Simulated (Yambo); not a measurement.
Input:

```
SiC
1.0
    3.07653     0.00000     0.00000
   -1.53826     2.66435     0.00000
    0.00000     0.00000    12.58370
C Si
5 5
Cartesian
  0.00000   0.00000  11.96005
  1.53826   0.88812   4.40455
  0.00000   1.77624   1.88894
  0.00000   0.00000   6.91764
  0.00000   1.77624   9.43916
  0.00000   0.00000   5.03008
  0.00000   0.00000  10.06797
  0.00000   1.77624   0.00101
  1.53826   0.88812   2.51561
  0.00000   1.77624   7.54745
```

Workflow: LDA (pw.x of Quantum ESPRESSO, ONCV potentials, no spin-orbit coupling), then G0W0 in Yambo (6×6×1 Γ-centred k mesh, 191 bands and a 8 Ry block in the screening, 191 bands in G with the Bruneval-Gonze terminator, plasmon pole fitted at 27.2 eV).

Task: Give the LDA and G0W0 gaps between the band edges found on this mesh, and say where the edges lie.

Result: Edges: Γ → M. LDA: 1.91 eV; G0W0: 2.75 eV. The mesh misses an edge: along a dense path the LDA gap is 1.72 eV. Nearest settings tried, and what they do to the gap: 148 bands in W, 148 bands in G: -3 meV; 5 Ry block (149 vectors against 291): -171 meV. Not varied: mesh. So the settings aren't converged at that level. 

Geometry of the Materials Project entry, not relaxed at this level.

This is not the ordinary phase of the substance.
